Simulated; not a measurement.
Here is the system:

Ge$_{2}$Sb$_{2}$Te$_{5}$:
Space group P-3m1 (No. 164); a = b = 4.232 Å, c = 16.873 Å, α = β = 90.00°, γ = 120.00°

| atom | site | symmetry | x | y | z |
|---|---|---|---|---|---|
| Ge | 2d | 3m. | 0.6667 | 0.3333 | 0.1007 |
| Sb | 2c | 3m. | 0.0000 | 0.0000 | 0.3180 |
| Te | 1a | -3m. | 0.0000 | 0.0000 | 0.0000 |
| Te | 2d | 3m. | 0.3333 | 0.6667 | 0.1992 |
| Te | 2d | 3m. | 0.6667 | 0.3333 | 0.4204 |

This is the PBE+D3(BJ)-relaxed structure.

Task: All from PBE+D3(BJ) in a plane-wave PAW code, unless another level is named. Give the hole effective mass.

Result: 0.011, 0.011, 0.19 mₑ (principal values).

Task: And the formation energy from the elements (no fitted shifts)?

Result: -0.12 eV/atom.

Task: Next, the valence-band maximum?

Result: at Γ.

Task: Next, the weight of the valence-edge state by species (Voronoi cells)?

Result: Te 68 %, Sb 22 %, Ge 10 %.

The PBE+D3(BJ) relaxation kept the symmetry of its start. The references are the lowest solids computed at this level, not always the standard phases. Scalar-relativistic: spin–orbit coupling is off unless named, which matters more the heavier the elements.

Potentials: the earlier of the program's two PAW sets.

Edges and masses are those of Kohn–Sham bands, whose gap is no quasiparticle gap.
